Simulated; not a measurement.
Ti$_{3}$AlC (anti-perovskite), relaxed with LDA (plane waves, PAW): a = 4.105 Å, b = 4.105 Å, c = 4.105 Å, α = 90.00°, β = 90.00°, γ = 90.00°.

ΔH_f (eV/atom): -0.64
B₀ by P(V) fit (GPa): 172
K_Hill (GPa): 172
G_Hill (GPa): 106
highest Γ mode, no LO–TO term (cm⁻¹): 724
Θ_D (K): 678

Problem. The same phase is relaxed and computed with PBEsol in the same code. What are the cell and these values now?

Solution. a = b = c = 4.140 Å, α = β = γ = 90.00°.

ΔH_f (eV/atom): -0.63
B₀ by P(V) fit (GPa): 163
K_Hill (GPa): 163
G_Hill (GPa): 103
highest Γ mode, no LO–TO term (cm⁻¹): 708
Θ_D (K): 669

Standing as an ambient phase not checked: Ti3AlC, anti-perovskite. All cells were relaxed under the symmetry of their starts (and spin orders); stability against distortions was not tested throughout. Named crystals with no word on spin ran without spin polarisation.

Potentials: the earlier of the program's two PAW sets. The files were generated under PBE; for other functionals the program regenerates the frozen cores, and for LDA and PBEsol the local potential too.

The program is a plane-wave DFT code.

Formation energies count from the lowest solids of the elements computed at the same level, not from gases.
